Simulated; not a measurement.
AlPd:
```
AlPd
1.0
    0.00000     2.53392     2.53392
    2.53392     0.00000     2.53392
    2.53392     2.53392     0.00000
Pd Al
1 1
Direct
  0.00000   0.00000   0.00000
  0.50000   0.50000   0.50000
```

Relaxed with PBEsol. Special points in fractions of this cell's reciprocal vectors: Γ (0.000, 0.000, 0.000); X (0.500, 0.000, 0.500); U (0.625, 0.250, 0.625); K (0.375, 0.375, 0.750); L (0.500, 0.500, 0.500); W (0.500, 0.250, 0.750).

Question: List the band energies nearest the Fermi level at these points for PBEsol (plane waves, PAW).

Answer: In eV from the Fermi level; about four levels below and three above (degenerate sets whole), none deeper than 8.9 eV; … stands for higher levels left out; points with the same levels are listed once.

| k | below | above |
|---|---|---|
| Γ | -3.81 -3.81 -3.81 -3.77 -3.77 | 5.62 5.62 5.62 |
| X | -3.17 -2.58 -2.58 -0.19 | 1.46 1.46 5.75 |
| U | -3.80 -2.74 -1.22 -0.98 | 0.07 2.92 6.77 |
| L | -4.42 -4.42 -2.85 -2.85 -1.29 | 6.67 6.67 6.85 |
| W | -2.58 -0.54 -0.32 -0.32 | 0.77 … |

Space group Fm-3m (rock salt). The start of the workflow was typed in or built on a structure type; neither database checked (COD, Materials Project) lists it. Whether it is the stable phase at ambient conditions was not checked. The cell was relaxed with PBEsol under the symmetry of its start. At this level the phase is mechanically unstable. No spin polarisation was allowed. Scalar-relativistic: spin–orbit coupling is off unless named, which matters more the heavier the elements.

Potentials: the earlier of the program's two PAW sets. The files were generated under PBE; for other functionals the program regenerates the frozen cores, and for LDA and PBEsol the local potential too.
